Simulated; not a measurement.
## BiO₂: settings compared

The input file (plane waves):

```yaml
crystal:
  lattice:
    - [4.971018, 0.0, 0.0]
    - [0.0, 4.971018, 0.0]
    - [0.0, 0.0, 3.22845]
  atoms:
    - { symbol: Bi, position: [0.0, 0.0, 0.0] }
    - { symbol: Bi, position: [0.5, 0.5, 0.5] }
    - { symbol: O, position: [0.30604, 0.30604, 0.0] }
    - { symbol: O, position: [0.19396, 0.80604, 0.5] }
    - { symbol: O, position: [0.69396, 0.69396, 0.0] }
    - { symbol: O, position: [0.80604, 0.19396, 0.5] }
  symmetry: { tolerance: 0.0003 }
kpoints:
  mp_grid: { grid: [4, 4, 6], shift: [0, 0, 0] }
magnetization:
  spin_polarized: false
scf:
  occupations: { method: fermi_dirac, width: 0.0645 }
hamiltonian:
  pseudopotentials: { kind: paw }
  xc: pbe
basis:
  ecutwfc: 420
output:
  forces: true
  stress: true
  eigenvalues: true
  write_density: true
  write_potential: true
  elf: true
  volumetric_format: npy
```

Run with:

```bash
dft run input.yaml --threads 1 --pin off --max-ram 2560MiB --backend cpu --events-out ev --progress --plain --runs-dir out
```

Origin of the cell: a known structure type with other elements, at an estimated volume, so it need not be a known compound.

Output of this run (shortened):

```
Pseudopotentials: kind: paw
Pseudopotential: Bi, paw, valence charge 15, recommended cutoff 420 eV (normal), Bi.paw
Pseudopotential: O, paw, valence charge 6, recommended cutoff 420 eV (normal), O.paw
Functional definition: PBE
  exchange = pbe_x(kappa = kappa, mu = beta*pi^2/3)
  correlation = pbe_c(beta = beta)
Crystal: 6 atoms, lattice volume = 79.778 Å³
Basis set: ecut = 420 eV, 1559 PW (Γ), exchange–correlation on 72×72×48 points (8 copies of the dense FFT grid, shifted against one another)
Bands: 33, of which v1, the nominal top of the filled ones, is band 27 counted from 1 (26 counted from 0)
Symmetry: 16 space group operations
Space group: P42/mnm (ITA 136), of the structure as read, at distance tolerance 1.3e-3 Å
k-points: 24 of 96
[… 4 lines left out …]
Initial density: superposition of atomic densities (neutral atoms: chi_scale 0, normalization atom), corrected by the library's trained network
Functional: x = pbe(κ = 0.804, μ = 0.219515), c = pbe(β = 0.066725)
SCF iter   1: F=—  HF=-27056.955217 eV  Δρ=3.99e-3  dr2=4.54e-3  defer=3
SCF iter   2: F=—  HF=-27056.957425 eV  Δρ=1.40e-3  dr2=7.86e-4  defer=10
SCF iter   3: F=—  HF=-27056.957180 eV  Δρ=1.81e-4  dr2=1.38e-5  defer=10
SCF iter   4: F=—  HF=-27056.957036 eV  Δρ=2.91e-5  dr2=3.41e-7  defer=10
SCF iter   5: F=-27056.957036 eV  HF=-27056.957036 eV  Δρ=4.62e-6  dr2=8.87e-9  defer=10
SCF iter   6: F=-27056.957036 eV  HF=-27056.957036 eV  Δρ=7.71e-7  dr2=3.25e-10
SCF 1 converged in 6 iterations: F = -27056.957036 eV  dr2 = 3.25e-10
SCF converged after 6 iterations
Free energy (F): -27056.957036 eV
Harris-Foulkes:  -27056.957036 eV  (|F-HF|=2.04e-10)
Internal energy: -27056.923454 eV  (E = F + TS)
E sigma→0 (E₀):  -27056.940245 eV
Entropy (-TS):   -0.033582 eV (-5.597 meV/atom)
Fermi energy:    12.192724 eV
--- Per-component energies (eV) ---
  E_band       = -99.564857
  E_kinetic    = 1321.729916
  E_local      = -4111.814803  (includes V_loc(G=0)·N_el)
  E_nonlocal   = 1332.772723
  E_hartree    = 1377.388753
  E_xc         = -600.382160
  E_vxc        = -669.167650  (∫ρ·V_xc dr)
  E_paw        = -21968.243304  (= ΣΔE_a)
  E_vpaw       = -727.871311  (= ΣTr[D̂ρ^β])
  E_aug_tail   = 0.008427  (compensation charges beyond the density's cutoff)
  E_ewald      = -4408.383006
  E_smearing   = -0.033582  (= −TS)
  Σ components = -27056.957036   (vs F -27056.957036, Δ=0.00e0)
--- Forces (eV/Å), atoms counted from 1 ---
  atom   1  Bi     0.000000    -0.000000     0.000000
  atom   2  Bi     0.000000     0.000000     0.000000
  atom   3  O     -0.743417    -0.743417     0.000000
  atom   4  O      0.743417    -0.743417     0.000000
  atom   5  O      0.743417     0.743417     0.000000
  atom   6  O     -0.743417     0.743417     0.000000
  max |Σ_I F_I| component: 2.22e-16 eV/Å
--- Stress (GPa, compression-positive) ---
       29.634218       0.000000       0.000000
        0.000000      29.634218       0.000000
        0.000000       0.000000      50.799681
  P = ⅓ Tr σ = 36.6894 GPa (366.894 kbar)
```

The same input was run again with these changes:

1. `scf.occupations.method` fermi_dirac → gaussian; `scf.occupations.width` 0.0645 → 0.01; typed moments: none
2. `scf.n_extra_bands` default → 1; `scf.algorithm` default → direct_min
3. `scf.initial_density.chi_scale` default → 0.0; `accuracy` default → low
4. `crystal.symmetry` { tolerance: 0.0003 } → { detect: false }

```json
{"run": "base", "end": "converged", "SCF iterations": "6", "P (GPa)": "36.69", "max force component (eV/Å)": "0.743", "moment (μB)": "–", "ΔE(σ→0) (meV/atom)": "0"}
{"run": "1", "end": "converged", "SCF iterations": "7", "P (GPa)": "36.71", "max force component (eV/Å)": "0.708", "moment (μB)": "–", "ΔE(σ→0) (meV/atom)": "-0.02"}
{"run": "2", "end": "converged", "SCF iterations": "6", "P (GPa)": "36.69", "max force component (eV/Å)": "0.743", "moment (μB)": "–", "ΔE(σ→0) (meV/atom)": "0.00"}
{"run": "3", "end": "converged", "SCF iterations": "8", "P (GPa)": "36.69", "max force component (eV/Å)": "0.743", "moment (μB)": "–", "ΔE(σ→0) (meV/atom)": "0.00"}
{"run": "4", "end": "converged", "SCF iterations": "6", "P (GPa)": "36.69", "max force component (eV/Å)": "0.743", "moment (μB)": "–", "ΔE(σ→0) (meV/atom)": "0.00"}
```

Energies are compared only where functional, datasets, charge and starting cell are the same.

Caveats of the base run: no spin, though holes on the anions or broken bonds may carry moments; no spin-orbit coupling, though heavy elements are present; the given cell is far from equilibrium, with atoms too close or a volume far off; the k mesh is coarse if the cell is a metal.

The base run ran for 8.5 s of wall time on 1 CPU thread(s) of a shared host, from the program's own first density.
